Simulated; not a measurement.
The relaxed structure here is a generated cell of Ru: the first start was made by placing the elements on the sites of a structure type, and the end was not matched to a known phase here, so it may be hypothetical. Known forms of Ru include space group No. 194.

One stationary structure of Ru. Space group P4₃2₁2 (No. 96). All values below come from PBE (plane waves to 420 eV, PAW, scalar-relativistic).

```xyz
12
Lattice="4.7679 0.0000 0.0000 0.0000 4.7679 0.0000 0.0000 0.0000 7.7706" Properties=species:S:1:pos:R:3 pbc="T T T"
Ru     0.6684     0.6684     3.8853
Ru     3.0523     1.7156     5.8279
Ru     1.7156     3.0523     1.9426
Ru     4.0995     4.0995     0.0000
Ru     0.6610     1.2487     6.5406
Ru     3.0450     1.1353     3.1726
Ru     1.7229     3.6326     7.0579
Ru     4.1069     3.5192     2.6553
Ru     3.5192     4.1069     5.1153
Ru     1.1353     3.0450     4.5980
Ru     3.6326     1.7229     0.7127
Ru     1.2487     0.6610     1.2300
```

```yaml
volume_per_atom: 14.72 Å³
density: 11.40 g/cm³
band_gap: zero (metallic)
Density of states at the Fermi level: about 1.1 states/eV/atom (0.05 eV Fermi–Dirac broadening, 8×8×5 k-mesh)
shortest_distances: Ru–Ru 2.52 Å
k-mesh: 8×8×5
```

Band energies at high-symmetry points (eV from the Fermi level; labels of this space group; no spin-orbit coupling), from −5 eV up to 2.3 eV:

| point | energies |
|---|---|
| Γ | -4.66 -4.57 -4.57 -4.13 -4.13 -4.11 -4.07 -3.80 -3.80 -3.60 -3.60 -3.52 -3.43 -3.17 -2.98 -2.89 -2.89 -2.87 -2.78 -2.62 -2.43 -2.05 -1.97 -1.89 -1.88 -1.88 -1.80 -1.80 -1.64 -1.37 -1.36 -1.36 -1.29 -0.85 -0.76 -0.76 -0.72 -0.35 -0.35 -0.20 0.11 0.11 0.12 0.55 0.55 0.63 0.67 0.89 0.95 0.95 1.10 1.24 1.27 1.44 1.59 1.59 |
| X | -4.53 -4.53 -4.47 -4.47 -4.17 -4.17 -3.74 -3.74 -3.55 -3.55 -3.24 -3.24 -2.98 -2.98 -2.93 -2.93 -2.51 -2.51 -2.20 -2.20 -1.96 -1.96 -1.91 -1.91 -1.57 -1.57 -1.37 -1.37 -1.22 -1.22 -0.98 -0.98 -0.55 -0.55 -0.40 -0.40 -0.33 -0.33 0.27 0.27 0.40 0.40 0.58 0.58 1.07 1.07 1.25 1.25 1.39 1.39 1.76 1.76 1.82 1.82 |
| M | -4.74 -4.74 -4.64 -4.64 -4.32 -4.32 -4.19 -4.19 -4.08 -4.08 -3.58 -3.58 -3.53 -3.53 -3.08 -3.08 -2.91 -2.91 -2.76 -2.76 -2.69 -2.69 -2.33 -2.33 -1.93 -1.93 -1.63 -1.63 -0.91 -0.91 -0.87 -0.87 -0.57 -0.57 -0.21 -0.21 -0.12 -0.12 0.18 0.18 0.26 0.26 0.59 0.59 0.74 0.74 1.06 1.06 1.18 1.18 1.42 1.42 1.84 1.84 |
| Z | -4.79 -4.79 -4.59 -4.59 -4.40 -4.40 -4.34 -4.34 -3.70 -3.70 -3.69 -3.69 -3.54 -3.54 -3.16 -3.16 -2.94 -2.94 -2.63 -2.63 -2.62 -2.62 -2.40 -2.40 -2.02 -2.02 -1.86 -1.86 -1.76 -1.76 -1.56 -1.56 -1.40 -1.40 -1.25 -1.25 -1.06 -1.06 -0.79 -0.79 -0.34 -0.34 -0.03 -0.03 0.40 0.40 0.62 0.62 0.74 0.74 0.99 0.99 1.03 1.03 1.78 1.78 |
| R | -4.93 -4.93 -4.86 -4.86 -4.61 -4.61 -4.35 -4.35 -4.12 -4.12 -3.77 -3.77 -3.64 -3.64 -3.30 -3.30 -3.10 -3.10 -2.91 -2.91 -2.66 -2.66 -2.59 -2.59 -2.04 -2.04 -1.70 -1.70 -1.61 -1.61 -1.33 -1.33 -1.31 -1.31 -1.10 -1.10 -0.91 -0.91 -0.35 -0.35 0.02 0.02 0.31 0.31 0.45 0.45 0.56 0.56 0.98 0.98 1.37 1.37 1.51 1.51 1.76 1.76 1.80 1.80 |
| A | -4.74 -4.74 -4.74 -4.74 -4.33 -4.33 -4.33 -4.33 -3.80 -3.80 -3.80 -3.80 -3.41 -3.41 -3.41 -3.41 -2.77 -2.77 -2.77 -2.77 -2.33 -2.33 -2.33 -2.33 -1.80 -1.80 -1.80 -1.80 -1.40 -1.40 -1.40 -1.40 -0.48 -0.48 -0.48 -0.48 0.18 0.18 0.18 0.18 0.37 0.37 0.37 0.37 1.13 1.13 1.13 1.13 1.61 1.61 1.61 1.61 1.90 1.90 1.90 1.90 |

No spin polarisation in the result.

The run could not lose the symmetry of its start, so the end can be a saddle point.
